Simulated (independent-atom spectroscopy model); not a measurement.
**Electron backscattering and penetration of K₃FeF₆**

Material: K₃FeF₆, density 2.835 g/cm³ (from a DFT-relaxed cell). Simulated by single-scattering Monte Carlo in a thick homogeneous target (6000 tracks per energy, so values carry statistical noise): Dirac partial-wave elastic cross sections of free atoms and continuous slowing down by the Joy-Luo formula, without straggling or secondary electrons. Tracks are followed down to 3 % of the beam energy or 100 eV, whichever is larger.

Beam tilt 0° from the normal.

```tsv
beam (keV)	backscatter coefficient	mean exit energy / beam energy	depth holding 99 % of tracks (nm)	median deposition depth (nm)	radius holding 90 % of exits (nm)
5	0.20	0.64	300	110	170
15	0.19	0.63	1900	680	1100
30	0.18	0.61	6300	2200	3800
```

Run: 1.6 s of CPU time on 1 thread of Intel(R) Xeon(R) Processor @ 2.60GHz (shared host), peak memory 0.87 GiB.
